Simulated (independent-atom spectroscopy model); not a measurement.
Simulated: specular X-ray reflectivity by Parratt recursion with Névot-Croce roughness and Henke factors; no beam divergence or background; θ is the grazing angle of incidence, not 2θ. Photon energy 8047.8 eV (λ = 1.5406 Å).

Q: A film of V lies on InP (density 4.81 g/cm³, roughness 0.15 nm). What thickness, density and surface roughness give this curve?

```csv
θ (°),log₁₀ R
0.1,-0.03
0.15,-0.04
0.2,-0.06
0.25,-0.09
0.3,-0.19
0.35,-0.51
0.4,-1.08
0.45,-1.61
0.5,-1.68
0.55,-1.78
0.6,-2.05
0.65,-2.42
0.7,-2.61
0.75,-2.56
0.8,-2.58
0.85,-2.76
0.9,-3.06
0.95,-3.30
1,-3.26
1.05,-3.19
1.1,-3.26
1.15,-3.48
1.2,-3.79
1.25,-3.90
1.3,-3.76
1.35,-3.71
1.4,-3.82
1.45,-4.09
1.5,-4.40
1.55,-4.38
1.6,-4.21
1.65,-4.18
1.7,-4.33
1.75,-4.65
1.8,-4.96
1.85,-4.80
1.9,-4.61
1.95,-4.61
2,-4.80
2.05,-5.21
2.1,-5.49
2.15,-5.19
2.2,-5.00
2.25,-5.02
2.3,-5.27
2.35,-5.79
2.4,-6.00
2.45,-5.55
2.5,-5.37
2.55,-5.43
2.6,-5.74
2.65,-6.45
2.7,-6.45
2.75,-5.89
2.8,-5.72
2.85,-5.82
2.9,-6.20
2.95,-7.30
3,-6.78
3.05,-6.20
```

A: The curve was made with thickness 15 nm, density 5.82 g/cm³ and roughness 0.43 nm. In a fit the fringe spacing fixes the thickness, the fringe contrast, and the critical angle where the film's is the higher one, the density, and the decay at high angle the roughness. Three successive clear minima on this grid, from 2.4° to 2.95°, give λ/(2Δsin θ) ≈ 16 nm without a refraction correction.
